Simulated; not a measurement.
TiPbO$_{3}$:
```cif
data_O3PbTi
_chemical_formula_sum 'Ti1 Pb1 O3'
_space_group_name_H-M_alt 'P4mm'
_space_group_IT_number 99
_space_group_name_Hall 'P 4 -2'
_cell_length_a 3.85512
_cell_length_b 3.85512
_cell_length_c 4.05384
_cell_angle_alpha 90.000
_cell_angle_beta 90.000
_cell_angle_gamma 90.000
loop_
_atom_site_label
_atom_site_type_symbol
_atom_site_symmetry_multiplicity
_atom_site_Wyckoff_symbol
_atom_site_fract_x
_atom_site_fract_y
_atom_site_fract_z
_atom_site_occupancy
Ti1 Ti 1 b 0.50000 0.50000 0.57244 1
Pb1 Pb 1 a 0.00000 0.00000 0.10628 1
O1 O 2 c 0.00000 0.50000 0.50015 1
O2 O 1 b 0.50000 0.50000 0.01119 1
```

Relaxed with LDA.

### Question
Decompose the optical modes at the zone centre into irreducible representations, and say which are infrared and Raman allowed.

### Answer
Point group 4mm: Γ_opt = 3A1 + B1 + 4E. Infrared: A1, E. Raman: A1, B1, E.

### Question
Assign frequencies (DFPT, the unnamed program at the LDA level (PAW); without the LO–TO term).

### Answer
E 79, A1 143, E 191, E 274, B1 281, A1 341, E 510, A1 627 cm⁻¹.

Subscripts of B labels follow the axes of the standard setting.

Symmetry was held in the LDA relaxation. The run is not spin-polarised. Spin–orbit coupling is left out wherever it is not named.

Potentials: the earlier of the program's two PAW sets. The files were generated under PBE; for other functionals the program regenerates the frozen cores, and for LDA and PBEsol the local potential too.
